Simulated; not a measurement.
A run. Input:

Input:
```yaml
crystal:
  lattice:
    - [2.9218126096, 0.0, 0.0]
    - [-1.4609063048, 2.530363945, 0.0]
    - [0.0, 0.0, 2.8467746925]
  atoms:
    - { symbol: W, position: [0.0, 0.0, 0.0] }
    - { symbol: C, position: [0.6666666667, 0.3333333333, 0.5] }
kpoints:
  mp_grid: { grid: [16, 16, 14] }
  band_path:
    path:
      - [[0.0, 0.0, 0.0], [0.5, 0.0, 0.0], [0.3333333333, 0.3333333333, 0.0], [0.0, 0.0, 0.0], [0.0, 0.0, 0.5], [0.5, 0.0, 0.5], [0.3333333333, 0.3333333333, 0.5], [0.0, 0.0, 0.5]]  # Γ-M-K-Γ-A-L-H-A
      - [[0.5, 0.0, 0.5], [0.5, 0.0, 0.0]]  # L-M
      - [[0.3333333333, 0.3333333333, 0.5], [0.3333333333, 0.3333333333, 0.0]]  # H-K
    npoints: 12
basis: { xc_grid: 2 }
hamiltonian:
  xc: pbe
  pseudopotentials: { kind: paw }
scf:
  n_extra_bands: 8
  convergence: { dr2_threshold: 0.0000000001 }
  occupations: { method: gaussian, width: 0.05 }
checkpoint: { write: metal.run }
output:
  forces: true
  stress: true
  eigenvalues: true
  cutoff_correction: 700 eV
  dos:
    e_range: [-15.0, 12.0]
    de: 0.05
    nscf_kmesh: { grid: [24, 24, 22] }
    projected: { site_lists: { cell: [C, W] } }
```

Output (shortened):

```
Pseudopotential: W, paw, valence charge 14
Pseudopotential: C, paw, valence charge 4
Functional definition: PBE
Crystal: 2 atoms, lattice volume = 21.047 Å³
Basis set: ecut = 420 eV, 405 PW (Γ), exchange–correlation on 40×40×40 points (8 copies of the dense FFT grid, shifted against one another)
Bands: 17, of which v1, the nominal top of the filled ones, is band 9 counted from 1 (8 counted from 0)
Symmetry: 12 space group operations
Space group: P-6m2 (ITA 187), of the structure as read, at distance tolerance 2.8e-5 Å
k-points: 240 of 3584 (time reversal used)
SCF iter   1: F=—  HF=-10636.056440 eV  |F-HF|=—  |Δ(HF+E_count)|=         —  Δρ=7.13e-3  dr2=2.57e-3  ethr=1.77e-3  ⟨swp⟩=5.7  Hψ=20644  notcnv=0  defer=251
preconditioner: auto → none
SCF iter   2: F=—  HF=-10636.058266 eV  |F-HF|=—  |Δ(HF+E_count)|=   1.83e-3  Δρ=4.10e-3  dr2=8.97e-4  ethr=1.43e-5  ⟨swp⟩=1.4  Hψ=6238  notcnv=0  defer=311
SCF iter   3: F=—  HF=-10636.059279 eV  |F-HF|=—  |Δ(HF+E_count)|=   1.01e-3  Δρ=2.17e-4  dr2=4.73e-6  ethr=4.98e-6  ⟨swp⟩=2.4  Hψ=4868  notcnv=0  defer=311
SCF iter   4: F=—  HF=-10636.059277 eV  |F-HF|=—  |Δ(HF+E_count)|=   2.02e-6  Δρ=4.58e-5  dr2=1.62e-7  ethr=2.63e-8  ⟨swp⟩=2.0  Hψ=5290  notcnv=0  defer=311
SCF iter   5: F=—  HF=-10636.059276 eV  |F-HF|=—  |Δ(HF+E_count)|=   1.64e-6  Δρ=9.46e-6  dr2=4.19e-9  ethr=9.00e-10  ⟨swp⟩=2.7  Hψ=5249  notcnv=0  defer=311
SCF iter   6: F=-10636.059276 eV  HF=-10636.059276 eV  |F-HF|=2.55e-11  |Δ(HF+E_count)|=   1.09e-8  Δρ=5.09e-7  dr2=1.12e-11  ethr=1.00e-12  ⟨swp⟩=8.0  Hψ=19655  notcnv=0
SCF 1 converged in 6 iterations: F = -10636.059276 eV  dr2 = 1.12e-11
NSCF: frozen V_eff on 111 k-points
NSCF: frozen V_eff on 732 k-points
SCF converged after 6 iterations
Free energy (F): -10636.059276 eV
Harris-Foulkes:  -10636.059276 eV  (|F-HF|=2.55e-11)
Internal energy: -10636.058725 eV  (E = F + TS)
E sigma→0 (E₀):  -10636.059000 eV
Entropy (-TS):   -0.000551 eV (-0.275 meV/atom)
Estimated correction to a cutoff of 700 eV: -0.004683 eV
Fermi energy:    20.205523 eV
--- Per-component energies (eV) ---
  E_band       = -64.056818
  E_kinetic    = 540.767224
  E_local      = -675.025781  (includes V_loc(G=0)·N_el)
  E_nonlocal   = 25.371731
  E_hartree    = 237.865911
  E_xc         = -316.191263
  E_vxc        = -299.967008  (∫ρ·V_xc dr)
  E_paw        = -8661.052580  (= ΣΔE_a)
  E_vpaw       = -130.934741  (= ΣTr[D̂ρ^β])
  E_aug_tail   = -0.000056  (compensation charges beyond the density's cutoff)
  E_ewald      = -1787.793911
  E_smearing   = -0.000551  (= −TS)
  E_closure    = 0.000000  (closes the sum)
  Σ components = -10636.059276   (vs F -10636.059276, Δ=0.00e0)
  [band-id]    e_kinetic+e_local+e_nonlocal+2·e_hartree+e_vxc+e_vpaw+e_augmentation_tail = -64.056809   (vs E_band -64.056818, Δ=9.02e-6)
--- Forces (eV/Å), atoms counted from 1 ---
  atom   1  W      0.00000000     0.00000000     0.00000000
  atom   2  C      0.00000000     0.00000000     0.00000000
  max |Σ_I F_I| component: 5.55e-17 eV/Å
--- Stress (GPa, compression-positive) ---
       -0.007590       0.000000       0.000000
        0.000000      -0.007590       0.000000
        0.000000       0.000000      -0.016403
  P = ⅓ Tr σ = -0.0105 GPa (-0.105 kbar)
--- Band table (eV; the first three rows and the last of 240) ---
  k-point 0: bands = ["-53.7063", "-17.7193", "-17.6277", "-17.6277", "5.9175", "16.0235", "16.9617", "16.9617", "20.3530", "23.4262", "23.4262", "25.7965", "25.7965", "26.5214", "34.4311", "36.8109", "36.8109"]
  k-point 1: bands = ["-53.7043", "-17.7565", "-17.6245", "-17.6245", "6.0403", "15.9606", "17.0178", "17.0178", "20.3311", "22.9942", "22.9942", "26.0569", "26.0569", "26.6249", "34.7172", "36.8381", "36.8381"]
  k-point 2: bands = ["-53.6989", "-17.8596", "-17.6156", "-17.6156", "6.3978", "15.6924", "17.1805", "17.1805", "20.4120", "22.1380", "22.1380", "26.3617", "26.3617", "26.9060", "35.4626", "37.1233", "37.1233"]
  k-point 239: bands = ["-53.6076", "-18.2524", "-18.1200", "-18.0187", "9.3710", "13.2150", "14.8805", "18.6124", "19.5793", "24.6349", "26.4619", "27.5217", "29.3279", "30.1661", "31.3091", "33.8248", "35.7845"]
```

Cost: around 40 core-seconds (rough) on shared cores.

The cell was relaxed with PBE under the symmetry of its start. The run is not spin-polarised. Scalar-relativistic: spin–orbit coupling is off unless named, which matters more the heavier the elements.

Potentials: the later of the program's two PAW sets.

The program is a plane-wave DFT code.
